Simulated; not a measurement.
Given:

SnO:
Space group P3₂21 (No. 154); a = b = 5.398 Å, c = 5.951 Å, α = β = 90.00°, γ = 120.00°

```
atom  site  symmetry       x       y       z
----  ----  --------  ------  ------  ------
Sn      3a       .2.  0.6390  0.6390  0.0000
O       3b       .2.  0.2600  0.2600  0.5000
```

This is the PBE-relaxed structure.

Problem. All from PBE (plane waves, PAW), unless another level is named. Give the formation energy from the elements (no fitted shifts).

Solution. -0.90 eV/atom.

Problem. Next, the electron effective mass?

Solution. 0.79, 0.84, 0.84 mₑ (principal values).

Problem. Predict the hole effective mass.

Solution. 0.21 mₑ (isotropic).

Problem. Give the band gap.

Solution. 0.73 eV (indirect).

Problem. Predict the smallest direct gap on the standard path.

Solution. 1.22 eV.

Problem. Predict the weight of the conduction-edge state by species (Voronoi cells).

Solution. Sn 63 %, O 37 %.

Space group P3_221. A made-up cell: these elements were put on the sites of a structure type; neither database checked (COD, Materials Project) lists it. It is not the phase usual at ambient conditions (space group No. 129). The PBE relaxation kept the symmetry of its start; its stability against distortions is not shown here. A crystal of weakly bound chains computed without a dispersion correction: the cell and the soft elastic constants depend strongly on that. The references are the lowest solids computed at this level, not always the standard phases (solids in place of the gases). Scalar-relativistic: spin–orbit coupling is off unless named, which matters more the heavier the elements.

Potentials: the later of the program's two PAW sets.
